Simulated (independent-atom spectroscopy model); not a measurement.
# Ba₂CdB₆O₁₂: X-ray fluorescence

Material: Ba₂CdB₆O₁₂, density 3.978 g/cm³ (from a DFT-relaxed cell). Calculated with the Sherman equation for a thick sample under monochromatic light: primary fluorescence only, ideal detector. Only a fixed set of main lines is modelled (Kα, Kβ; from Sc Lℓ, Lη, Lα, Lβ1-4,6,15, Lγ1-3; from Gd Mα and Mβ, which are rough), and Siegbahn partners within 80 eV are merged at their weighted mean. Lines under 1 keV or 0.3 % are left out.

Conditions: 59.54 keV photons, incidence 90°, take-off 30° from the surface.

| energy (keV) | assignment | relative intensity | depth (μm) |
| --- | --- | --- | --- |
| 4.465 | Ba Lα1,2 | 0.39 | 3.7 |
| 22.984 | Cd Kα2 | 12.6 | 93 |
| 23.174 | Cd Kα1 | 24.1 | 94 |
| 26.083 | Cd Kβ1,3 | 8.5 | 120 |
| 26.644 | Cd Kβ2 | 1.6 | 130 |
| 31.817 | Ba Kα2 | 52.9 | 110 |
| 32.194 | Ba Kα1 | 100.0 | 110 |
| 36.353 | Ba Kβ1,3 | 37.5 | 140 |
| 37.257 | Ba Kβ2 | 8.4 | 150 |

The depth is the 1/e sampling depth of each line in this geometry.

No peak is listed for B, O: its lines are not excited, lie outside the range or fall under the cut.
